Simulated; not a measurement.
An input:

Input:
```yaml
crystal:
  lattice:
    - [1.75568, -5.3385, 0.0]
    - [1.75568, 5.3385, 0.0]
    - [0.0, 0.0, 4.4064]
  atoms:
    - { symbol: Zr, position: [0.639, 0.361, 0.25] }
    - { symbol: Ta, position: [0.918, 0.082, 0.25] }
    - { symbol: Zr, position: [0.361, 0.639, 0.75] }
    - { symbol: Ta, position: [0.082, 0.918, 0.75] }
kpoints:
  mp_grid: { grid: [10, 10, 8] }
hamiltonian:
  xc: r2scan
  pseudopotentials: { kind: paw }
scf:
  occupations: { method: gaussian, width: 0.1 }
relax:
  f_tol: 0.02
  max_steps: 150
  cell: {}
output: { eigenvalues: true }
```

Q: How many symmetry operations and irreducible k-points will the run report?

A: 8 operations, 155 of 800 k-points.

Q: With a cutoff of 500 eV, how many plane waves at Γ?

A: 2101.

It took about 9 core-minutes (a rough figure) on shared server cores.

Space group Cmcm. The start of the workflow was typed in or built on a structure type; neither database checked (COD, Materials Project) lists it. Its standing as an ambient phase is unchecked. The r²SCAN relaxation kept the symmetry of its start; whether a distortion lowers the energy is not shown. The run is not spin-polarised. Its formation energy is positive at this level, so the cell may be metastable or incomplete. Spin–orbit coupling is left out wherever it is not named.

Potentials: the later of the program's two PAW sets.

The program is a plane-wave DFT code.
